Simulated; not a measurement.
ZrOs: settings compared

The command:

```bash
dft run input.yaml --threads 1 --pin off --max-ram 2560MiB --backend cpu --events-out ev --progress --plain --runs-dir out
```

The input file (plane waves):

```yaml
crystal:
  lattice:
    - [0.0, 2.48785108, 2.48785108]
    - [2.48785108, 0.0, 2.48785108]
    - [2.48785108, 2.48785108, 0.0]
  atoms:
    - { symbol: Zr, position: [0.0, 0.0, 0.0] }
    - { symbol: Os, position: [0.5, 0.5, 0.5] }
  symmetry: { tolerance: 0.0003 }
kpoints:
  mp_grid: { grid: [6, 6, 6], shift: [0, 0, 0] }
magnetization:
  spin_polarized: false
scf:
  occupations: { method: fermi_dirac }
hamiltonian:
  pseudopotentials: { kind: paw }
  xc: r2scan
basis:
  ecutwfc: 500
output:
  forces: true
  stress: true
  eigenvalues: true
  write_density: true
  write_potential: true
  elf: true
  volumetric_format: npy
```

Origin of the cell: a known structure type with other elements, at an estimated volume, so it need not be a known compound.

The smearing width isn't typed, so it takes its default of 0.1 eV.

Output of this run (shortened):

```
SCF iter   1: F=—  HF=-15590.518990 eV  Δρ=2.37e-2  dr2=2.49e-1  dr2_τ=1.22e-1
SCF iter   2: F=—  HF=-15590.595144 eV  Δρ=6.13e-3  dr2=6.36e-3  dr2_τ=1.35e-2
SCF iter   3: F=—  HF=-15590.600277 eV  Δρ=2.93e-3  dr2=1.08e-3  dr2_τ=1.19e-4
SCF iter   4: F=—  HF=-15590.601091 eV  Δρ=5.49e-4  dr2=1.02e-4  dr2_τ=1.92e-5
SCF iter   5: F=—  HF=-15590.601097 eV  Δρ=1.70e-4  dr2=1.34e-5  dr2_τ=1.78e-6
SCF iter   6: F=—  HF=-15590.601084 eV  Δρ=4.85e-5  dr2=1.07e-6  dr2_τ=2.80e-8
SCF iter   7: F=-15590.601084 eV  HF=-15590.601084 eV  Δρ=1.19e-5  dr2=6.01e-8  dr2_τ=2.64e-9
SCF 1 converged in 7 iterations: F = -15590.601084 eV  dr2 = 6.01e-8
SCF converged after 7 iterations
Free energy (F): -15590.601084 eV
Harris-Foulkes:  -15590.601084 eV  (|F-HF|=2.48e-8)
Internal energy: -15590.563543 eV  (E = F + TS)
E sigma→0 (E₀):  -15590.582314 eV
Entropy (-TS):   -0.037541 eV (-18.771 meV/atom)
Fermi energy:    22.018540 eV
--- Per-component energies (eV) ---
  E_band       = -128.850306
  E_kinetic    = 921.714443
  E_local      = -1485.977148  (includes V_loc(G=0)·N_el)
  E_nonlocal   = 82.841324
  E_hartree    = 579.235020
  E_xc         = -415.445992
  E_vxc        = -535.889028  (∫ρ·V_xc dr)
  E_paw        = -12013.163503  (= ΣΔE_a)
  E_vpaw       = -301.914172  (= ΣTr[D̂ρ^β])
  E_aug_tail   = -0.000144  (compensation charges beyond the density's cutoff)
  E_vtau       = 31.912689  (kinetic-family band-sum trace: ∫τ·v_τ [+ j·A + Jᵃ·Aᵃ] dr)
  E_ewald      = -3259.217789
  E_core_change = -0.549754  (= ΣΔE_core)
  E_smearing   = -0.037541  (= −TS)
  Σ components = -15590.601084   (vs F -15590.601084, Δ=0.00e0)
--- Forces (eV/Å), atoms counted from 1 ---
  atom   1  Zr    -0.000000     0.000000     0.000000
  atom   2  Os     0.000000    -0.000000    -0.000000
  max |Σ_I F_I| component: 0.0 eV/Å
--- Stress (GPa, compression-positive) ---
       63.646377      -0.000000       0.000000
       -0.000000      63.646377       0.000000
        0.000000      -0.000000      63.646377
  P = ⅓ Tr σ = 63.6464 GPa (636.464 kbar)
```

The same input was run again with these changes:

1. `kpoints.mp_grid.shift` [0, 0, 0] → [0.5, 0.5, 0.5]; `scf.eigensolver.kind` default → davidson; `basis.precision` default → f64
2. `scf.lower_state_search` default → standard
3. `scf.convergence.dr2_threshold` default → 1.0e-11; `basis.ecutwfc` 500 → "200 eV"; `scf.eigensolver.kind` default → davidson
4. `magnetization` { spin_polarized: false } → { spin_polarized: true } (starts: ferro); typed moments: Zr1 2, Os2 2

| run | end | SCF iterations | P (GPa) | max force component (eV/Å) | gap on mesh (eV) | moment (μB) | ΔE(σ→0) (meV/atom) |
| --- | --- | --- | --- | --- | --- | --- | --- |
| base | converged | 7 | 63.65 | 0.000 | – | – | 0 |
| 1 | converged | 7 | 63.39 | 0.000 | – | – | -0.27 |
| 2 | converged | 7 | 63.65 | 0.000 | – | – | 0.00 |
| 3 | converged | 10 | 45.28 | 0.000 | – | – | 4174.81 |
| 4 | converged | 19 | 63.65 | 0.000 | – | 0.00 | 0.00 |

Energies are compared only where functional, datasets, charge and starting cell are the same.

Not properties of the system: run 3 (too coarse or loose: `basis.ecutwfc` = "200 eV").

Caveats of the base run: no moments, though an odd count or open d shells may carry them; no spin-orbit coupling, though heavy elements are present; the given cell is far from equilibrium, with atoms too close or a volume far off; the k mesh is coarse if the cell is a metal.

Run 1: the k mesh keeps only part of the crystal's symmetry.
Run 3: the cutoff lies below the datasets' advice.
Run 4: a starting moment was lost.

The base run ran for 2.2 s on 1 thread of Arm Neoverse V2, with other jobs on the host, peak memory 0.36 GiB, from the program's own first density.
